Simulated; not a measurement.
Li:
```cif
data_Li8
_chemical_formula_sum 'Li8'
_space_group_name_H-M_alt 'P 1'
_space_group_IT_number 1
_cell_length_a 6.01439
_cell_length_b 6.01439
_cell_length_c 6.01439
_cell_angle_alpha 109.471
_cell_angle_beta 109.471
_cell_angle_gamma 109.471
loop_
_space_group_symop_operation_xyz
  'x, y, z'
loop_
_atom_site_label
_atom_site_type_symbol
_atom_site_fract_x
_atom_site_fract_y
_atom_site_fract_z
_atom_site_occupancy
Li1 Li 0.00164 0.50000 0.00000 1
Li2 Li 0.50000 0.00000 0.50164 1
Li3 Li 0.00000 0.00164 0.50000 1
Li4 Li 0.99836 0.99836 0.99836 1
Li5 Li 0.49836 0.49836 0.49836 1
Li6 Li 0.00000 0.50164 0.50000 1
Li7 Li 0.50000 0.00000 0.00164 1
Li8 Li 0.50164 0.50000 0.00000 1
```

Relaxed with r²SCAN+D4.

### Question
Which orbitals make up the states near the Fermi level at the r²SCAN+D4 level (PAW)?

### Answer
Within 0.5 eV of the Fermi level: Li 2s 64 %, outside the projected shells 36 %. Projections are on Löwdin-orthogonalised atomic valence shells; empty p or d shells of many metals are not among them.

### Question
Tabulate the density of states.

### Answer
States/eV per cell of 8 atoms, in 0.25 eV bins, energy from the Fermi level.

```csv
E (eV),total,Li 2s,Li 1s
-4.05,0.00,0.00,0.00
-3.80,0.40,0.37,0.03
-3.55,0.87,0.82,0.05
-3.30,1.16,1.09,0.06
-3.05,1.38,1.31,0.06
-2.80,1.63,1.56,0.05
-2.55,1.70,1.64,0.04
-2.30,1.88,1.82,0.03
-2.05,2.04,1.97,0.02
-1.80,2.25,2.16,0.02
-1.55,2.28,2.17,0.01
-1.30,2.57,2.41,0.00
-1.05,2.55,2.34,0.00
-0.80,2.80,2.49,0.00
-0.55,2.94,2.49,0.01
-0.30,3.48,2.75,0.01
-0.05,3.31,2.31,0.02
0.20,3.64,2.08,0.02
0.45,4.30,1.86,0.03
0.70,3.91,1.58,0.03
0.95,3.51,1.21,0.02
1.20,3.08,0.93,0.02
1.45,2.52,0.64,0.02
1.70,2.24,0.44,0.01
1.95,1.93,0.34,0.01
2.20,1.52,0.24,0.01
2.45,1.07,0.16,0.01
2.70,0.80,0.12,0.00
2.95,1.01,0.11,0.00
3.20,1.54,0.26,0.01
3.45,5.23,2.56,0.05
3.70,5.24,2.09,0.04
3.95,4.41,1.45,0.03
4.20,3.94,1.00,0.02
4.45,3.81,0.75,0.02
4.70,3.43,0.52,0.01
```

Space group I-43d (nearly bcc (W type)). The cell lies within 0.08 Å of space group Im-3m (bcc (W type)), so the lower symmetry may be a remainder of the relaxation. The cell was relaxed with r²SCAN+D4 under the symmetry of its start. The pairwise dispersion correction was not fitted to metals.

Potentials: the later of the program's two PAW sets.
